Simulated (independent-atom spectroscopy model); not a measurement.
# KBF₄: microprobe k-ratios

Material: KBF₄, density 2.633 g/cm³ (from a DFT-relaxed cell). Simulated microprobe data: single-scattering Monte Carlo (8000 tracks, Dirac elastic cross sections, Joy-Luo stopping), k-ratios against notional pure-element standards, absorption on the way out, no fluorescence or Coster-Kronig feeding. H to Be give no line. Absorption of lines under 1 keV comes from tables that are poor there, so their k-ratios are uncertain by tens of per cent; lines near an edge of the matrix are ill-defined too.

Beam 15 keV at normal incidence, take-off angle 40°.

```
line  mass share (%)  k-ratio  k / mass fraction  escaping fraction  mean depth (nm)
K Kα            31.1    0.290               0.93               0.95              650
B Kα             8.6   0.0224               0.26               0.07              830
F Kα            60.4    0.286               0.47               0.34              790
```

Run: 0.65 s of CPU time on 1 thread of Intel(R) Xeon(R) Processor @ 2.60GHz (shared host), peak memory 0.87 GiB. The time includes the standards where they had not yet been cached.
